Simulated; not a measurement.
Q: InAs (wurtzite, P6_3mc) is relaxed with the unnamed program at the PBEsol level (PAW). What lattice parameters of the conventional cell result?

A: a = 4.294 Å, c = 7.056 Å.

Q: Give the free coordinates with the occupied sites.

A: In one choice of origin and axes:

```
atom  site  symmetry       x       y       z
----  ----  --------  ------  ------  ------
In      2b       3m.  0.3333  0.6667  0.0005
As      2b       3m.  0.3333  0.6667  0.3750
```

Q: Is it a metal or does it have a gap at this level?

A: No gap at this level.

The first step of the workflow began from a Materials Project structure, measured or hypothetical; the Crystallography Open Database copy checked does not list it. It is not the phase usual at ambient conditions (space group No. 216). The cell was relaxed with PBEsol under the symmetry of its start; of distortions, only those at the zone centre were tested. Spin–orbit coupling is left out wherever it is not named.

Potentials: the later of the program's two PAW sets.
